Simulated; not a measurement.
An input:

Input:
```yaml
crystal:
  lattice:
    - [7.5065608675, 2.0171207324, 0.0]
    - [-7.5065608675, 2.0171207324, 0.0]
    - [-0.7620442771, 0.0, 10.1366020897]
  atoms:
    - { symbol: Te, position: [0.040812408, 0.959187592, 0.2891117076] }
    - { symbol: Te, position: [0.959187592, 0.040812408, 0.7108882924] }
    - { symbol: Te, position: [0.7781623171, 0.2218376829, 0.3330483717] }
    - { symbol: Te, position: [0.2218376829, 0.7781623171, 0.6669516283] }
    - { symbol: Te, position: [0.3682126812, 0.6317873188, 0.0283610796] }
    - { symbol: Te, position: [0.6317873188, 0.3682126812, 0.9716389204] }
    - { symbol: As, position: [0.6219256138, 0.3780743862, 0.4343921695] }
    - { symbol: As, position: [0.3780743862, 0.6219256138, 0.5656078305] }
    - { symbol: As, position: [0.2073021714, 0.7926978286, 0.1410867057] }
    - { symbol: As, position: [0.7926978286, 0.2073021714, 0.8589132943] }
kpoints:
  mp_grid: { grid: [7, 7, 3] }
hamiltonian:
  xc: r2scan
  pseudopotentials: { kind: paw }
scf:
  occupations: { method: gaussian, width: 0.01 }
relax:
  f_tol: 0.01
  max_steps: 60
  cell: { stress_tol: 0.008 }
output: { eigenvalues: true }
```

**Question.** How many symmetry operations and irreducible k-points will the run report?

**Answer.** 4 operations, 44 of 147 k-points.

**Question.** With a cutoff of 500 eV, how many plane waves at Γ?

**Answer.** 7797.

It took about 17 core-minutes (a rough figure) on shared server cores.

Space group C2/m. The first step of the workflow began from a Materials Project structure, measured or hypothetical; the Crystallography Open Database files this formula in space group No. 12, but the cells were not matched. Its standing as an ambient phase is unchecked. Symmetry was held in the r²SCAN relaxation; its stability against distortions is not shown here. A crystal of weakly bound chains computed without a dispersion correction: the cell and the soft elastic constants depend strongly on that. Spin–orbit coupling is left out wherever it is not named.

Potentials: the later of the program's two PAW sets.

The program is a plane-wave DFT code.
